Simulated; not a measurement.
An unnamed-code run. Input:

Unnamed-code input:
```yaml
crystal:
  lattice:
    - [2.7754930267, 0.0, 0.0]
    - [0.0, 2.7754930267, 0.0]
    - [0.0, 0.0, 3.8433060126]
  atoms:
    - { symbol: Ru, position: [0.0, 0.0, 0.0] }
    - { symbol: Mo, position: [0.5, 0.5, 0.5] }
kpoints:
  mp_grid: { grid: [15, 15, 11] }
  band_path:
    path:
      - [[0.0, 0.0, 0.0], [0.0, 0.5, 0.0], [0.5, 0.5, 0.0], [0.0, 0.0, 0.0], [0.0, 0.0, 0.5], [0.0, 0.5, 0.5], [0.5, 0.5, 0.5], [0.0, 0.0, 0.5]]  # Γ-X-M-Γ-Z-R-A-Z
      - [[0.0, 0.5, 0.0], [0.0, 0.5, 0.5]]  # X-R
      - [[0.5, 0.5, 0.0], [0.5, 0.5, 0.5]]  # M-A
    npoints: 12
basis: { xc_grid: 2 }
hamiltonian:
  xc: pbe
  pseudopotentials: { paw: { folder: ./paw }, kind: paw }
scf:
  n_extra_bands: 8
  convergence: { dr2_threshold: 0.0000000001 }
  occupations: { method: gaussian, width: 0.1 }
checkpoint: { write: metal.run }
output:
  forces: true
  stress: true
  eigenvalues: true
  cutoff_correction: 700 eV
  dos:
    e_range: [-15.0, 12.0]
    de: 0.05
    nscf_kmesh: { grid: [22, 22, 16] }
    projected: { site_lists: { cell: [Mo, Ru] } }
```

Output (shortened):

```
Pseudopotentials: kind: paw
Pseudopotential: Ru, paw, valence charge 16
Pseudopotential: Mo, paw, valence charge 14
Functional definition: PBE
Crystal: 2 atoms, lattice volume = 29.606 Å³
Basis set: ecut = 420 eV, 585 PW (Γ), exchange–correlation on 40×40×54 points (8 copies of the dense FFT grid, shifted against one another)
Bands: 23, of which v1, the nominal top of the filled ones, is band 15 counted from 1 (14 counted from 0)
Symmetry: 16 space group operations
Space group: P4/mmm (ITA 123), of the structure as read, at distance tolerance 3.1e-5 Å
k-points: 216 of 2475
Initial density: superposition of atomic densities (chi_scale 0.1, normalization cell, long waves kept (reshape's long-wave potential 0.00 eV rms))
Initial wavefunctions: pseudopotential atomic-orbital guess
Eigensolver: davidson
Functional: x = pbe(κ = 0.804, μ = 0.2195149727645171), c = pbe(β = 0.06672455060314922)
SCF iter   1: F=—  HF=-10835.892921 eV  |F-HF|=—  |Δ(HF+E_count)|=         —  Δρ=1.11e-1  dr2=3.60e0  ethr=3.10e-3  ⟨swp⟩=5.0  Hψ=21068  notcnv=0  defer=21
all-band conjugate gradients solve this SCF's bands
preconditioner: auto → none
SCF iter   2: F=—  HF=-10835.090641 eV  |F-HF|=—  |Δ(HF+E_count)|=   8.02e-1  Δρ=6.60e-2  dr2=1.32e0  ethr=3.10e-3  ⟨swp⟩=2.8  Hψ=9896  notcnv=0  defer=614
SCF iter   3: F=—  HF=-10834.672346 eV  |F-HF|=—  |Δ(HF+E_count)|=   4.18e-1  Δρ=6.54e-3  dr2=1.10e-2  ethr=3.10e-3  ⟨swp⟩=2.1  Hψ=7470  notcnv=0  defer=614
SCF iter   4: F=—  HF=-10834.672477 eV  |F-HF|=—  |Δ(HF+E_count)|=   1.31e-4  Δρ=1.70e-3  dr2=9.21e-4  ethr=3.67e-5  ⟨swp⟩=1.2  Hψ=6579  notcnv=0  defer=613
SCF iter   5: F=—  HF=-10834.672292 eV  |F-HF|=—  |Δ(HF+E_count)|=   1.85e-4  Δρ=3.82e-4  dr2=3.30e-5  ethr=3.07e-6  ⟨swp⟩=2.7  Hψ=7455  notcnv=0  defer=613
SCF iter   6: F=—  HF=-10834.672292 eV  |F-HF|=—  |Δ(HF+E_count)|=   3.44e-7  Δρ=7.63e-5  dr2=9.37e-7  ethr=1.10e-7  ⟨swp⟩=2.2  Hψ=6419  notcnv=0  defer=613
SCF iter   7: F=—  HF=-10834.672292 eV  |F-HF|=—  |Δ(HF+E_count)|=   1.43e-7  Δρ=1.63e-5  dr2=6.77e-8  ethr=3.12e-9  ⟨swp⟩=2.5  Hψ=6611  notcnv=0  defer=613
SCF iter   8: F=—  HF=-10834.672292 eV  |F-HF|=—  |Δ(HF+E_count)|=   1.76e-9  Δρ=1.85e-6  dr2=7.07e-10  ethr=2.26e-10  ⟨swp⟩=2.4  Hψ=6461  notcnv=0  defer=613
SCF iter   9: F=-10834.672292 eV  HF=-10834.672292 eV  |F-HF|=3.64e-12  |Δ(HF+E_count)|=  3.33e-10  Δρ=1.99e-7  dr2=6.11e-12  ethr=1.00e-12  ⟨swp⟩=9.1  Hψ=22620  notcnv=0
SCF 1 converged in 9 iterations: F = -10834.672292 eV  dr2 = 6.11e-12
NSCF: frozen V_eff on 111 k-points
NSCF: frozen V_eff on 702 k-points
SCF converged after 9 iterations
Free energy (F): -10834.672292 eV
Harris-Foulkes:  -10834.672292 eV  (|F-HF|=3.64e-12)
Internal energy: -10834.660117 eV  (E = F + TS)
E sigma→0 (E₀):  -10834.666205 eV
Entropy (-TS):   -0.012175 eV (-6.088 meV/atom)
Estimated correction to a cutoff of 700 eV: -0.003821 eV
Fermi energy:    21.457908 eV
--- Per-component energies (eV) ---
  E_band       = -124.260179
  E_kinetic    = 881.855281
  E_local      = -2110.439347  (includes V_loc(G=0)·N_el)
  E_nonlocal   = 561.279027
  E_hartree    = 711.794917
  E_xc         = -346.127864
  E_vxc        = -434.554868  (∫ρ·V_xc dr)
  E_paw        = -6713.428932  (= ΣΔE_a)
  E_vpaw       = -445.990875  (= ΣTr[D̂ρ^β])
  E_aug_tail   = 0.000698  (compensation charges beyond the density's cutoff)
  E_ewald      = -3819.593896
  E_smearing   = -0.012175  (= −TS)
  E_closure    =  0.000000  (closes the sum)
  Σ components = -10834.672292   (vs F -10834.672292, Δ=0.00e0)
  [band-id]    e_kinetic+e_local+e_nonlocal+2·e_hartree+e_vxc+e_vpaw+e_augmentation_tail = -124.260251   (vs E_band -124.260179, Δ=-7.26e-5)
--- Forces (eV/Å), atoms counted from 1 ---
  atom   1  Ru     0.00000000     0.00000000     0.00000000
  atom   2  Mo     0.00000000     0.00000000     0.00000000
  max |Σ_I F_I| component: 0.0 eV/Å
--- Stress (GPa, compression-positive) ---
       -0.000837       0.000000       0.000000
        0.000000      -0.000837       0.000000
        0.000000       0.000000      -0.007620
  P = ⅓ Tr σ = -0.0031 GPa (-0.031 kbar)
  The stress holds the Pulay correction. Without it, at fixed plane waves, as pw.x and ABINIT print it: P = -0.1305 GPa
  The stress includes an estimate of the error left by incomplete SCF convergence (largest component 0.0002 GPa).
--- Band table (eV; the first three rows and the last of 216) ---
  k-point 0: bands = ["-51.0027", "-39.4590", "-21.0467", "-20.7860", "-20.7860", "-13.5157", "-13.0702", "-13.0702", "14.2456", "15.8491", "16.4163", "19.6673", "19.6673", "20.0774", "21.8366", "22.5355", "24.8310", "25.1097", "25.1097", "25.6535", "34.1687", "34.1687", "35.4043"]
  k-point 1: bands = ["-51.0027", "-39.4593", "-21.0448", "-20.7857", "-20.7857", "-13.5226", "-13.0710", "-13.0710", "14.3646", "15.9214", "16.4697", "19.7280", "19.7280", "19.9746", "21.8591", "22.4207", "24.7949", "24.9135", "24.9135", "25.2820", "34.4843", "34.4843", "35.6105"]
  k-point 2: bands = ["-51.0024", "-39.4599", "-21.0397", "-20.7848", "-20.7848", "-13.5410", "-13.0731", "-13.0731", "14.7105", "16.1256", "16.6277", "19.6880", "19.9069", "19.9069", "21.9221", "22.0909", "24.3594", "24.4040", "24.4040", "24.6955", "35.3458", "35.3458", "36.2031"]
  k-point 215: bands = ["-50.9240", "-39.2761", "-21.1413", "-21.1406", "-20.9452", "-13.7953", "-13.7950", "-13.4135", "17.3473", "17.4892", "18.4165", "18.4232", "19.3517", "19.4017", "21.1789", "22.9666", "23.4978", "26.0103", "31.1486", "31.7419", "31.8464", "32.7736", "32.8512"]
  band table: 23 of 23 bands, residual norms ≤ 1.0e-3 eV
```

Cost: around 29 core-seconds (rough) on shared cores.

The start of the workflow was typed in or built on a structure type; neither database checked (COD, Materials Project) lists it. Its standing as an ambient phase is unchecked. Symmetry was held in the PBE relaxation; whether a distortion lowers the energy is not shown. No spin polarisation was allowed. Axis ratios of metals converge slowly with the k-mesh, so a and c are less sure than the volume. Spin–orbit coupling is left out wherever it is not named.

Potentials: the earlier of the program's two PAW sets.

The unnamed code is a plane-wave DFT program.
